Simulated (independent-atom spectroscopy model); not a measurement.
**SmSbO₄: X-ray fluorescence**

Material: SmSbO₄, density 7.164 g/cm³ (from a DFT-relaxed cell). Calculated with the Sherman equation for a thick sample under monochromatic light: primary fluorescence only, ideal detector. Only a fixed set of main lines is modelled (Kα, Kβ; from Sc Lℓ, Lη, Lα, Lβ1-4,6,15, Lγ1-3; from Gd Mα and Mβ, which are rough), and Siegbahn partners within 80 eV are merged at their weighted mean. Lines under 1 keV or 0.3 % are left out.

Input settings:

```yaml
task: "xrf"
elements: ["Sm", "Sb", "O"]
counts: [1, 1, 4]
density: 7.164   # g/cm^3
photon_energy: 22.163   # keV
incidence_angle: 45   # deg
take_off_angle: 45   # deg
```

Conditions: 22.163 keV photons, incidence 45°, take-off 45° from the surface.

```
energy (keV)  assignment  relative intensity  depth (μm)
       3.188       Sb Lℓ                0.50         1.4
       3.604    Sb Lα1,2                17.9         1.9
       3.844      Sb Lβ1                10.8         2.2
       3.915    Sb Lβ3,4                 9.7         2.3
       4.101   Sb Lβ2,15                 3.1         2.5
       4.349      Sb Lγ1                 1.2         1.9
       4.600    Sb Lγ2,3                 1.5         1.8
       4.993       Sm Lℓ                 3.0         2.0
       5.589       Sm Lη                 1.6         2.6
       5.633    Sm Lα1,2               100.0         2.6
       6.196      Sm Lβ4                16.6         3.3
       6.206      Sm Lβ1                77.8         3.3
       6.317      Sm Lβ3                25.4         3.5
       6.370      Sm Lβ6                 1.3         3.5
       6.587   Sm Lβ2,15                24.3         3.8
       7.183      Sm Lγ1                12.7         3.2
       7.482    Sm Lγ2,3                 8.6         2.9
```

The depth is the 1/e sampling depth of each line in this geometry.

Question: How do the shares of the listed intensity compare with the atomic fractions?

Answer: Sm: 85.9 % of the intensity, 16.7 % of the atoms; Sb: 14.1 % of the intensity, 16.7 % of the atoms. Excitation, fluorescence yield and absorption in the matrix differ from line to line. No peak is listed for O (not excited, outside the range or under the cut).
